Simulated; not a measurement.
## A decomposition energy, worked out: Li3LaTe

Theory: DFT PBE, scalar-relativistic, plane waves, PAW. All cells share a 420 eV cutoff and Γ-centred k meshes spaced at most about 0.3 Å⁻¹ (about 0.25 or finer for metals, 2π included). No spin polarisation.

Energies over the elements count from the elements' standard structures at the same level, with no fitted energy shifts.

All energies are static (0 K, no zero-point motion). These runs have no spin–orbit coupling, which can matter for Te. In LaTe Fm-3m an odd number of electrons in the primitive cell allows no gap without spin; a larger cell or a magnetic state could open one. The reference form of Te is held partly by dispersion forces, which this level lacks.

A trial structure of Li3LaTe (reached from: random cell; relaxed: space group P4/mmm (No. 123), a = 3.825 Å, c = 10.594 Å) has a formation energy of -0.207 eV/atom. At its composition the lowest mixture among the elements and 7 reference phases computed alike (others may be missing) consists of these:

```tsv
phase	source	ΔE_f (eV/atom)
Li (solid)	element	-0.004
LaTe (Fm-3m)	Materials Project	-1.589
```

The lowest database cell of Li (-0.004) lies slightly below the reference, hence the non-zero entry.

Question: Write the balanced decomposition and find its energy per atom, per formula unit and per mole of formula units.

Answer: Balancing Li, La and Te gives Li3LaTe → 3 Li + LaTe. The left side holds 5 atoms, and the products take 3/5 (Li) and 2/5 (LaTe) of them. The mixture therefore lies at 3/5 × (-0.004) + 2/5 × (-1.589) = -0.638 eV/atom. The reaction energy is -0.638 − (-0.207) = -0.431 eV/atom. Times 5 atoms that is -2.155 eV per Li3LaTe, and times 96.485 it is -208 kJ per mole of Li3LaTe. Decomposition is downhill, so the trial structure is unstable against this mixture.
